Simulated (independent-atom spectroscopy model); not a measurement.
Calculated thin-foil intensities (RBEB ionisation, xraylib yields and rates) for an ideal detector. Only a fixed set of main lines is modelled (Kα, Kβ; from Sc Lℓ, Lη, Lα, Lβ1-4,6,15, Lγ1-3; from Gd Mα and Mβ, which are rough), and Siegbahn partners within 80 eV are merged at their weighted mean. Lines under 0.5 % are left out. Conditions: 200 keV beam, spectrum up to 20 keV.

Task: Every element of the compound shows at least one peak. Which elements are present, and in what ratio?

```
energy (keV)  relative intensity
       0.615                 7.8
       0.628                 2.1
       0.704                73.5
       0.718                21.0
       0.792                 4.2
       1.686                 1.0
       1.922                25.5
       1.996                10.9
       2.068                 1.6
       4.993                0.95
       5.633                23.5
       6.196                 1.6
       6.206                10.4
       6.317                 2.3
       6.400               100.0
       6.587                 3.9
       7.058                13.4
       7.183                 1.8
       7.482                0.92
      14.933                14.2
      16.734                 2.3
```

In this model the signal per atom, relative to the largest, is 0.980 for the peak at 6.400, 1.00 for the peak at 1.922, 0.920 for the peak at 5.633.

Result: SmYFe₄. Assignments: 0.615 Fe Lℓ, 0.628 Fe Lη, 0.704 Fe Lα1,2, 0.718 Fe Lβ1, 0.792 Fe Lβ3,4, 1.686 Y Lℓ, 1.922 Y Lα1,2, 1.996 Y Lβ1, 2.068 Y Lβ3,4, 4.993 Sm Lℓ, 5.633 Sm Lα1,2, 6.196 Sm Lβ4, 6.206 Sm Lβ1, 6.317 Sm Lβ3, 6.400 Fe Kα1,2, 6.587 Sm Lβ2,15, 7.058 Fe Kβ1,3, 7.183 Sm Lγ1, 7.482 Sm Lγ2,3, 14.933 Y Kα1,2, 16.734 Y Kβ1,3. Intensity over signal per atom gives Fe 100.0/0.980 ≈ 100, Y 25.5/1.00 ≈ 26, Sm 23.5/0.920 ≈ 26, in the ratio 4 : 1 : 1.
